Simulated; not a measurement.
MoSe2 (CdI2 type, space group No. 164), DFT-PBE with PAW potentials, all energies at zero smearing, with the estimated change up to a 700 eV cutoff added, with one set of potentials and settings (totals compare only within such a set). Cell of 3 atoms (1 Mo, 2 Se): -15895.533 eV.

```csv
element,reference phase,E (eV/atom)
Mo,"Im-3m, 1 atoms in the cell",-4956.0212
Se,"P3_121, 3 atoms in the cell",-5469.0798
```

Formation energy per atom, worked out: (-15895.533 − 1×(-4956.0212) − 2×(-5469.0798))/3 = -0.451 eV/atom (-43 kJ per mol of atoms), at 0 K, without zero-point energy or fitted corrections.

Space group P-3m1 (CdI2 type). A made-up cell: these elements were put on the sites of a structure type; the Crystallography Open Database copy checked does not list it. It is not the phase usual at ambient conditions (space group No. 194). The cell was relaxed with PBE under the symmetry of its start; whether a distortion lowers the energy is not shown. The run is not spin-polarised. A crystal of weakly bound layers computed without a dispersion correction: the cell and the soft elastic constants depend strongly on that. The references are the lowest solids computed at this level, not always the standard phases.

Potentials: the later of the program's two PAW sets.
